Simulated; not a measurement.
Values for one crystal, relaxed and computed with r²SCAN in a plane-wave PAW code; other levels are named.

* **Volume per atom**: 16.07 Å³
* **Band gap**: 7.72 eV (indirect)
* **Dynamical stability on the path**: stable (no imaginary branch)
* **Highest zone-centre frequency (without LO–TO term)**: 164 cm^-1
* **Conduction-band minimum**: at Γ
* **Poisson's ratio**: 0.28
* **Static dielectric constant ε0 (ions relaxed, cell fixed)**: 8.21

**Question.** Which compound is it?
(A) CsCaF3, cubic perovskite
(B) CaClF, P4/nmm (Ca on 2c, Cl on 2c, F on 2a)
(C) KF, CsCl type
(D) KI, rock salt

**Answer.** C, KF, CsCl type

Space group Pm-3m (CsCl type). The first step of the workflow began from a Materials Project structure, measured or hypothetical; the Crystallography Open Database copy checked does not list it. It is not the phase usual at ambient conditions (space group No. 225). Symmetry was held in the r²SCAN relaxation.

Potentials: the later of the program's two PAW sets.
